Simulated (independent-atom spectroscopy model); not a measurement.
## TbB₄Ru: electron backscattering and penetration

Material: TbB₄Ru, density 8.234 g/cm³ (from a DFT-relaxed cell). Monte Carlo simulation with 6000 electron tracks, free-atom Dirac elastic cross sections and the Joy-Luo stopping power; no straggling, secondaries or channelling.

Input settings:

```yaml
task: "sem"
elements: ["Tb", "B", "Ru"]
counts: [1, 4, 1]
density: 8.234   # g/cm^3
beam_energy: [5, 10, 30]   # keV
tilt: 45   # deg
```

Beam tilt 45° from the normal.

```
beam (keV)  backscatter coefficient  mean exit energy / beam energy  depth holding 99 % of tracks (nm)  median deposition depth (nm)  radius holding 90 % of exits (nm)
         5                     0.43                            0.74                                130                            33                                 70
        10                     0.46                            0.76                                360                            98                                210
        30                     0.48                            0.77                               2100                           590                               1200
```

Run: 1.3 s of CPU time on 1 thread of Intel(R) Xeon(R) Processor @ 2.60GHz (shared host), peak memory 0.87 GiB.
